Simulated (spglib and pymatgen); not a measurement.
A powder of CaSi₂ is trigonal.

Simulated powder pattern, Cu Kα, λ = 1.54184 Å (kinematic, ideal powder, no thermal factors, no anomalous dispersion; the 18 strongest lines at most, above 1 %, up to 2θ = 90°):

| 2θ (°) | I/Imax (%) |
|---|---|
| 27.42 | 100 |
| 33.97 | 22 |
| 35.26 | 41 |
| 39.29 | 94 |
| 47.37 | 53 |
| 51.97 | 3.3 |
| 55.60 | 12 |
| 59.56 | 22 |
| 60.41 | 7.4 |
| 63.18 | 21 |
| 65.27 | 19 |
| 71.40 | 7.3 |
| 72.94 | 6.4 |
| 75.98 | 8.8 |
| 80.15 | 6.2 |
| 82.62 | 20 |
| 84.51 | 9.1 |
| 88.18 | 8.5 |

Problem. Assign Miller indices and find the cell.

Solution. Centring R, a = b = 3.8383 Å, c = 15.8355 Å, α = β = 90.00°, γ = 120.00°. Lines: 27.42° (1 0 -1 1), 33.97° (0006), 35.26° (1 0 -1 4), 39.29° (0 1 -1 5), 47.37° (1 1 -2 0), 51.97° (0009), 55.60° (0 2 -2 1), 59.56° (1 1 -2 6), 60.41° (0 2 -2 4), 63.18° (2 0 -2 5), 65.27° (1 0 -1 10), 71.40° (0 1 -1 11), 72.94° (1 1 -2 9), 75.98° (2 1 -3 1), 80.15° (2 1 -3 4), 82.62° (1 2 -3 5), 84.51° (0 2 -2 10), 88.18° (3 0 -3 0). The structure behind the pattern has space group R-3m, hexagonal axes (No. 166); the lines alone need not fix it.

Structure: Materials Project mp-2700, relaxed with DFT. By spglib and pymatgen, symprec 0.01 Å.
